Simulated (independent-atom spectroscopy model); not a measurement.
**Angle-resolved photoemission from 2.1 nm Zr on InP**

Calculated: angle-resolved photoelectron peak ratio of a uniform film on a substrate, with effective attenuation lengths from TPP-2M inelastic mean free paths (nominal band gaps) corrected for elastic scattering by the single-scattering albedo, Dirac-Hartree-Slater cross sections, magic-angle geometry in the dipole approximation. Angles are from the surface normal. Film Zr (6.11 g/cm³) on InP (4.81 g/cm³), photon energy 1486.7 eV, peaks Zr 3p3/2 (film) and In 3d5/2 (substrate).

Attenuation lengths: 2.01 nm for the film peak in the film, 1.84 nm for the substrate peak in the film and 1.98 nm in the substrate.

The ratio is R = R∞·[1 − exp(−d/(L_f cos θ))]/exp(−d/(L_s cos θ)), with L_f and L_s the first two lengths and R∞ = 0.8116 the ratio of the bulk signals, which holds the third.

```tsv
emission angle (°)	film/substrate ratio
0	1.64
10	1.69
20	1.83
30	2.12
40	2.67
45	3.14
50	3.83
55	4.96
```
